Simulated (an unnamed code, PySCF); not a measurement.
## What different calculations give for HP (SMILES [PH], multiplicity 3)

**Molecular properties.** Dipole moment: 0.43 D (M06-2X/def2-TZVPD, PySCF) [1]. Dipole moment: 0.42 D (PBE/def2-TZVPD, PySCF) [2]. Dipole moment: 0.50 D (ωB97X/def2-TZVPD, PySCF) [2]. Mean static polarisability: 28.2 bohr³ (M06-2X/def2-TZVPD, PySCF) [1]. Mean static polarisability: 28.2 bohr³ (PBE/def2-TZVPD, PySCF) [2]. Mean static polarisability: 27.3 bohr³ (ωB97X/def2-TZVPD, PySCF) [2]. Atomisation energy: 73.4 kcal/mol (CCSD(T)/CBS(cc-pV(Q+d)Z,cc-pV(5+d)Z) + [CCSDT(Q) - CCSD(T)]/cc-pV(5+d)Z + [FCI - CCSDT(Q)]/cc-pV(T+d)Z + core + X2C, the unnamed code) [3]. Atomisation energy De: 73.3 kcal/mol (CCSD(T)/CBS(cc-pV(Q+d)Z,cc-pV(5+d)Z), the unnamed code) [4]. Vertical electron affinity (to the doublet; negative means unbound): 1.02 eV (CCSD(T)/CBS(aug-cc-pV(T+d)Z,aug-cc-pV(Q+d)Z), the unnamed code) [4].

[1] gas phase, geometry PBE-D3(BJ)/def2-TZVPD. [2] gas phase, geometry PBE0-D3(BJ)/def2-TZVPD. [3] electronic, to ground-state atoms. No spin-orbit coupling. [4] geometry B3LYP-D3(BJ)/def2-TZVP (unnamed code). Frozen core, no spin-orbit coupling.

Each value carries the errors of the level beside it; levels differ from row to row.
